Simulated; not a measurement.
The relaxed structure here is a generated cell of Ru: the first start was made by placing the elements on the sites of a structure type, and the end was not matched to a known phase here, so it may be hypothetical. Known forms of Ru include space group No. 194.

One stationary structure of Ru. Space group P2₁/c (No. 14). Method: PBE (plane waves to 420 eV, PAW, scalar-relativistic).

```cif
data_Ru8
_chemical_formula_sum 'Ru8'
_space_group_name_H-M_alt 'P 1'
_space_group_IT_number 1
_cell_length_a 5.05919
_cell_length_b 4.60368
_cell_length_c 5.06585
_cell_angle_alpha 90.000
_cell_angle_beta 104.971
_cell_angle_gamma 90.000
loop_
_space_group_symop_operation_xyz
  'x, y, z'
loop_
_atom_site_label
_atom_site_type_symbol
_atom_site_fract_x
_atom_site_fract_y
_atom_site_fract_z
_atom_site_occupancy
Ru1 Ru 0.63769 0.34029 0.86259 1
Ru2 Ru 0.36231 0.84029 0.63741 1
Ru3 Ru 0.89151 0.66278 0.29605 1
Ru4 Ru 0.10849 0.16278 0.20395 1
Ru5 Ru 0.36231 0.65971 0.13741 1
Ru6 Ru 0.63769 0.15971 0.36259 1
Ru7 Ru 0.10849 0.33722 0.70395 1
Ru8 Ru 0.89151 0.83722 0.79605 1
```

For Ru, the volume per atom is 14.25 Å³ and the band gap comes out as zero (metallic). The density of states at the Fermi level is about 1.1 states/eV/atom (0.05 eV Fermi–Dirac broadening, 10×10×10 k-mesh), the shortest distances is Ru–Ru 2.56 Å and the k-mesh is 10×10×10.

Band energies at high-symmetry points (eV from the Fermi level; labels of this space group; no spin-orbit coupling), from −5 eV up to 1.5 eV:

| point | energies |
|---|---|
| Γ | -4.76 -4.64 -4.61 -4.49 -3.98 -3.97 -3.91 -3.65 -3.39 -3.04 -2.78 -2.78 -2.51 -2.38 -2.33 -2.08 -2.06 -1.76 -1.61 -1.56 -1.45 -1.22 -1.12 -1.11 -1.08 -0.72 -0.53 -0.15 0.25 0.61 0.72 0.83 0.96 1.22 |
| Z | -4.70 -4.70 -4.27 -4.27 -3.81 -3.81 -3.66 -3.66 -3.40 -3.40 -3.10 -3.10 -2.29 -2.29 -1.65 -1.65 -1.52 -1.52 -1.12 -1.12 -0.79 -0.79 -0.45 -0.45 -0.20 -0.20 0.20 0.20 0.51 0.51 0.75 0.75 1.35 1.35 |
| D | -4.85 -4.85 -4.66 -4.66 -3.87 -3.87 -3.34 -3.34 -3.05 -3.05 -2.41 -2.41 -2.01 -2.01 -2.01 -2.01 -1.95 -1.95 -1.57 -1.57 -1.15 -1.15 -0.89 -0.89 -0.68 -0.68 0.52 0.52 0.61 0.61 1.24 1.24 |
| B | -4.76 -4.76 -4.67 -4.67 -4.21 -4.21 -3.92 -3.92 -3.57 -3.57 -3.42 -3.42 -2.66 -2.66 -2.49 -2.49 -2.13 -2.13 -2.00 -2.00 -1.68 -1.68 -1.27 -1.27 -0.43 -0.43 -0.11 -0.11 0.31 0.31 0.99 0.99 1.24 1.24 1.47 1.47 |
| A | -4.88 -4.88 -4.46 -4.46 -4.21 -4.21 -3.67 -3.67 -3.46 -3.46 -2.85 -2.85 -2.25 -2.25 -1.75 -1.75 -1.59 -1.59 -1.50 -1.50 -1.09 -1.09 -0.89 -0.89 -0.35 -0.35 0.40 0.40 0.91 0.91 1.03 1.03 1.31 1.31 |
| E | -4.61 -4.61 -4.48 -4.48 -3.89 -3.89 -3.73 -3.73 -3.28 -3.28 -3.17 -3.17 -2.53 -2.53 -2.20 -2.20 -1.96 -1.96 -1.11 -1.11 -1.10 -1.10 -0.73 -0.73 0.26 0.26 0.50 0.50 0.85 0.85 1.36 1.36 |
| C2 | -4.95 -4.95 -4.72 -4.72 -4.44 -4.44 -4.32 -4.32 -3.73 -3.73 -2.83 -2.83 -2.63 -2.63 -2.43 -2.43 -2.29 -2.29 -1.73 -1.73 -1.14 -1.14 -0.89 -0.89 -0.77 -0.77 -0.08 -0.08 0.37 0.37 0.82 0.82 1.31 1.31 1.44 1.44 |
| Y2 | -4.73 -4.73 -4.55 -4.41 -4.03 -3.83 -3.47 -3.40 -3.39 -3.14 -2.88 -2.83 -2.83 -2.56 -2.43 -2.34 -2.14 -2.13 -1.84 -1.83 -1.72 -1.54 -1.36 -0.99 -0.64 -0.50 -0.08 0.06 0.31 0.33 1.11 1.14 1.45 |

The calculation was run without spin polarisation, so magnetic order was not tested.

It was reached from a disturbed copy of a Pa-3 (No. 205) cell, against which it lies -0.15 eV/atom.
